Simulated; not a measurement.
# What is wrong with this input? (Co$_{3}$Ge$_{2}$)

The input below was meant for crystalline Co$_{3}$Ge$_{2}$, with PBEsol, plane waves and PAW.

```yaml
crystal:
  lattice:
    - [3.9024008337, 0.0, 0.0]
    - [-1.9512004168, 3.3795782577, 0.0]
    - [0.0, 0.0, 4.84032033]
  atoms:
    - { symbol: Co, position: [0.7248529979, 0.3570263246, 0.2204143516], spin: 0.92 }
    - { symbol: Co, position: [0.6443696697, 0.3366508985, 0.7618148605], spin: 0.92 }
    - { symbol: Co, position: [-0.0268186291, -0.0537522225, 0.4826323987], spin: 0.47 }
    - { symbol: Ge, position: [-0.0107254952, -0.0292403667, -0.000941986] }
    - { symbol: Ge, position: [0.2930444542, 0.6361585925, 0.4943875805] }
basis:
  ecutwfc: 420
kpoints:
  mp_grid: { grid: [6, 6, 4] }
hamiltonian:
  xc: pbesol
scf:
  occupations: { method: gaussian, width: 0.1 }
output:
  forces: true
  stress: true
  eigenvalues: true
  populations: true
magnetization:
  spin_polarized: true
relax:
  adjacent_minimum: "off"
  f_tol: 0.005
  max_steps: 2
  cell: { stress_tol: 0.05 }
```

Command:

```bash
dft run input.yaml --threads 1 --pin off --max-ram 2560MiB --backend cpu --events-out ev --progress --plain --runs-dir out
```

From the log (HF is the Harris–Foulkes energy, dr2 the density residual in eV):

```text
spin=Collinear: Kerker preconditioning applied to the charge; magnetization (m = ρ↑ − ρ↓) channel mixes plain (no charge-response kernel on spin).
SCF iter   2: HF=-23782.509351 eV  Δρ=2.26e-2 (↑2.25e-2 ↓2.26e-2) dr2=1.38e0  dr2_m=8.75e-2  M=2.299 μB ∫|m|=2.528 μB
SCF iter   3: HF=-23784.281724 eV  Δρ=2.15e-2 (↑2.15e-2 ↓1.75e-2) dr2=1.39e0  dr2_m=3.84e-2  M=2.265 μB ∫|m|=2.524 μB
SCF iter   4: HF=-23785.881542 eV  Δρ=1.30e-2 (↑1.30e-2 ↓1.28e-2) dr2=8.03e-1  dr2_m=5.38e-3  M=2.178 μB ∫|m|=2.473 μB
   ...
SCF 1 converged in 21 iterations: F = -23786.189823 eV  dr2 = 4.60e-8
relax step   1: F+E_penalty+E_count = -23786.18982273 eV  Δ(F+E_penalty+E_count) = +0.000e0 eV  max|allowed force component| = 2.262e0 eV/Å  Δτ_max = 0.0000 Å  P = +0.830 GPa  Ω = 63.836 Å³  (21 SCF iters, dr2 threshold 1.00e-7 eV, accepted)
Crystal: 5 atoms, lattice volume = 62.624 Å³
Basis set: ecut = 420 eV, 1249 PW (Γ), exchange–correlation on 54×54×72 points (8 copies of the dense FFT grid, shifted against one another)
Initial density: handed on by an earlier stage of this run
Starting moments: Σ|m| = 2.31 μB on 3 of 5 sites; this step starts from the density that it was given
spin=Collinear: Kerker preconditioning applied to the charge; magnetization (m = ρ↑ − ρ↓) channel mixes plain (no charge-response kernel on spin).
SCF iter  16: HF=-23786.560488 eV  Δρ=5.46e-7 (↑3.94e-7 ↓5.46e-7) dr2=3.42e-10  dr2_m=1.00e-11  M=1.927 μB ∫|m|=2.216 μB
SCF iter  17: HF=-23786.560488 eV  Δρ=2.12e-7 (↑2.12e-7 ↓1.45e-7) dr2=4.38e-11  dr2_m=3.63e-12  M=1.927 μB ∫|m|=2.216 μB
SCF iter  18: F=-23786.560488 eV  HF=-23786.560488 eV  Δρ=1.22e-7 (↑5.88e-8 ↓1.22e-7) dr2=2.02e-11  dr2_m=8.76e-13  M=1.927 μB ∫|m|=2.216 μB
SCF 2 converged in 18 iterations: F = -23786.560488 eV  dr2 = 2.02e-11
relax step   2: F+E_penalty+E_count = -23786.56048838 eV  Δ(F+E_penalty+E_count) = -3.707e-1 eV  max|allowed force component| = 1.158e0 eV/Å  Δτ_max = 0.0733 Å  P = +1.097 GPa  Ω = 62.624 Å³  energy of the carried Pulay correction = +8.646e-4 eV  (18 SCF iters, accepted)
Step failed. What follows is not a result of the run: it is the report of the last solve that finished, which converged after 18 SCF iterations.
Magnetization: 1.9267 μB (40.4633 up, 38.5367 down)
Absolute magnetization: 2.2168 μB (∫|ρ↑−ρ↓|, with the PAW one-centre terms)
Per-site moments (μB) at R_I (Å): [(0.8021, 0.9354), (0.8047, 0.9354), (0.4191, 0.9013), (-0.0194, 0.9711), (-0.0189, 0.9013)]
Free energy (F): -23786.560488 eV
E sigma→0 (E₀):  -23786.549908 eV
Entropy (-TS):   -0.021161 eV (-4.232 meV/atom)
Fermi energy:    16.319832 eV
--- Forces (eV/Å), atoms counted from 1 ---
  atom   1  Co    -0.78434746    -1.06211186     0.47408945
  atom   2  Co     0.29888044    -0.46856263    -0.59352133
  atom   3  Co    -0.59174950     1.15815869     0.40578627
  atom   4  Ge     0.03634220     0.53532257    -0.44006402
  atom   5  Ge     1.04087491    -0.16280683     0.15370937
--- Stress (GPa, compression-positive) ---
       -0.598948      -1.055101       1.464671
       -1.055101       2.306819       0.578346
        1.464672       0.578346       1.236454
  P = ⅓ Tr σ = 0.9814 GPa (9.814 kbar)
```

Task: What is the cause?
A. A charge on a gapped cell under fixed occupations
B. No empty bands beside a smearing
C. Spin-orbit coupling without non-collinear spin
D. A relaxation cut at too few steps
E. A Hubbard U on a species that isn't in the cell

Result: D. Forces or stress still stood over their tolerances at the last step allowed. The cure is more steps.

Mended input, as a difference:

```diff
 relax:
-  max_steps: 2
+  max_steps: 100
```

Result of the mended run: site moments (μB) Co +0.80 (×2), Co +0.43, a largest force of 0.001 eV/Å.

The mended run took 6.1 min on 1 thread of Intel(R) Xeon(R) Processor @ 2.70GHz, on a shared host, peak memory 0.64 GiB.